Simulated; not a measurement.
TiCdO3:
```xyz
10
Lattice="2.6156 1.5101 4.9338 -2.6156 1.5101 4.9338 0.0000 -3.0203 4.9338" Properties=species:S:1:pos:R:3 pbc="T T T"
Ti     0.0000     0.0000    12.5873
Ti     0.0000     0.0000     2.2140
Cd     0.0000     0.0000     9.4220
Cd     0.0000     0.0000     5.3793
O      0.9566     1.7645     6.3029
O     -0.9566    -1.7645     8.4984
O     -2.0064    -0.0538     6.3029
O      2.0064     0.0538     8.4984
O      1.0498    -1.7106     6.3029
O     -1.0498     1.7106     8.4984
```

Relaxed with PBEsol. Special points in fractions of this cell's reciprocal vectors: Γ (0.000, 0.000, 0.000); T (0.500, 0.500, 0.500); H2 (0.771, 0.229, 0.500); H0 (0.500, -0.229, 0.229); L (0.500, 0.000, 0.000); S0 (0.365, -0.365, 0.000); S2 (0.635, 0.000, 0.365); F (0.500, 0.000, 0.500).

Task: List the band energies nearest the valence-band maximum at these points for plane-wave PAW PBEsol.

Result: In eV from the valence-band maximum; about four levels below and three above (degenerate sets whole), none deeper than 8.9 eV; points with the same levels are listed once.

```csv
k,below,above
Γ,-0.47 -0.47 -0.06 -0.06,3.07 3.88 4.05 4.05
T,-0.50 -0.50 -0.23 -0.23,3.43 3.89 4.03 4.03
H2,-0.74 -0.61 -0.49 -0.26,3.54 3.59 3.81
L,-0.45 -0.32 -0.31 -0.27,3.30 3.53 3.57
S0,-0.67 -0.63 -0.34 -0.24,3.50 3.57 3.76
F,-0.98 -0.57 -0.35 -0.06,3.31 3.57 3.88
```

Space group R-3. The first step of the workflow began from a Materials Project structure, measured or hypothetical; the Crystallography Open Database files this formula in space group No. 148, but the cells were not matched. Its standing as an ambient phase is unchecked. The PBEsol relaxation kept the symmetry of its start; whether a distortion lowers the energy is not shown. No spin polarisation was allowed. Spin–orbit coupling is left out wherever it is not named.

Potentials: the later of the program's two PAW sets.
